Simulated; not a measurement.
The slice is one period of a {100} plane through atoms; its size isn't given.

Calculation: PBE (plane waves to 420 eV, PAW, scalar-relativistic). Near the nuclei the fields are pseudised (PAW); where an atom keeps semicore shells as valence, they peak there.

```
|@@@@@%#*+==-----:-----==+*#%@@@@|
|@@@@@%#*+==----:::----==+*#%@@@@|
|@@@@%%*+==----:::::----==+*%%@@@|
|@@@%%#*+=----:::::::----=+*#%%@@|
|@%%%#*+==---:::::::::---==+*#%%%|
|###**+==---:::::::::::---==+**##|
|***++==---::::.....::::---==++**|
|+++===--::::.........::::--===++|
|====----:::...........:::----===|
|===----:::.....   .....:::----==|
|------:::....       ....:::-----|
|-----:::....         ....:::----|
|----::::...           ...::::---|
|---::::....           ....::::--|
|--:::::...             ...:::::-|
|:::::::...             ...::::::|
|--:::::...             ...:::::-|
|---::::....           ....::::--|
|----::::...           ...::::---|
|-----:::....         ....:::----|
|------:::....       ....:::-----|
|===----:::.....   .....:::----==|
|====----:::...........:::----===|
|+++===--::::.........::::--===++|
|***++==---::::.....::::---==++**|
|###**+==---:::::::::::---==+**##|
|@%%%#*+==---:::::::::---==+*#%%%|
|@@@%%#*+=----:::::::----=+*#%%@@|
|@@@@%%*+==----:::::----==+*%%@@@|
|@@@@@%#*+==----:::----==+*#%@@@@|
|@@@@@%#*+==-----:-----==+*#%@@@@|
|@@@@@@#*+==-----:-----==+*#@@@@@|
```
Scale: ten equal steps from -1.50 (start of ' ') to 0.65 (end of '@'), in the order ' .:-=+*#%@'. Values: log₁₀ of the valence density in e/Å³. The map has 32 points along u (one character each, u = 0 at the left) and 32 along v (v = 0 in the bottom row). The scale is logarithmic, as a density can span decades between atoms and voids.

```
|xxxx@@#=::=++=--:--=++=::=#@@xxx|
|xxxx@@*-::==+=--:--=+==::-*@@xxx|
|xxx@@#+:::-===-:::-===-:::+#@@xx|
|@@@@%*-..:-===-:::-===-:..-*%@@@|
|@@@#+-...:-==--:::--==-:...-+#@@|
|%#*+-...::-==--:::--==-::...-+*#|
|==-:....:-----:::::-----:....:-=|
|::::..:::----::...::----:::..:::|
|:::::::----:::.....:::----::::::|
|===-------:::.......:::-------==|
|++=====--:::...   ...:::--=====+|
|+++====--::..       ..::--====++|
|=====---::..         ..::---====|
|-------::...         ...::------|
|---:::::...           ...:::::--|
|::::::::...           ...:::::::|
|---:::::...           ...:::::--|
|-------::...         ...::------|
|=====---::..         ..::---====|
|+++====--::..       ..::--====++|
|++=====--:::...   ...:::--=====+|
|===-------:::.......:::-------==|
|:::::::----:::.....:::----::::::|
|::::..:::----::...::----:::..:::|
|==-:....:-----:::::-----:....:-=|
|%#*+-...::-==--:::--==-::...-+*#|
|@@@#+-...:-==--:::--==-:...-+#@@|
|@@@@%*-..:-===-:::-===-:..-*%@@@|
|xxx@@#+:::-===-:::-===-:::+#@@xx|
|xxxx@@*-::==+=--:--=+==::-*@@xxx|
|xxxx@@#=::=++=--:--=++=::=#@@xxx|
|xxxx@@%=::=++=--:--=++=::=%@@xxx|
```
Scale: ten equal steps from 0.08 (start of ' ') to 0.71 (end of '@'), in the order ' .:-=+*#%@'. Values: electron localisation function (ELF). The map has 32 points along u (one character each, u = 0 at the left) and 32 along v (v = 0 in the bottom row). Points within 0.5 Å of a nucleus are blanked (x), as the pseudised field means little there.

Which relaxed crystal do these maps come from?
A) hypothetical Ta (diamond)
B) hypothetical Be (diamond)
C) hypothetical Ti (diamond)

A, hypothetical Ta (diamond). Atoms on the slice: Ta at (0.00, 0.00)

All were relaxed with their symmetry unable to fall. Be was placed on the diamond prototype; in this space group it isn't among the measured cells at hand, so it is a hypothetical phase, unless it forms under other conditions; the measured ambient cells at hand have space group No. 194. Spin-orbit coupling is left out. Ta is run without spin polarisation. Ta was placed on the diamond prototype; in this space group it isn't among the measured cells at hand, so it is a hypothetical phase, unless it forms under other conditions; the measured ambient cells at hand have space group No. 229. Ti is run without spin polarisation. Ti was placed on the diamond prototype; in this space group it isn't among the measured cells at hand, so it is a hypothetical phase, unless it forms under other conditions; titanium is hcp (No. 194) at room temperature and bcc (No. 229) at high temperature.
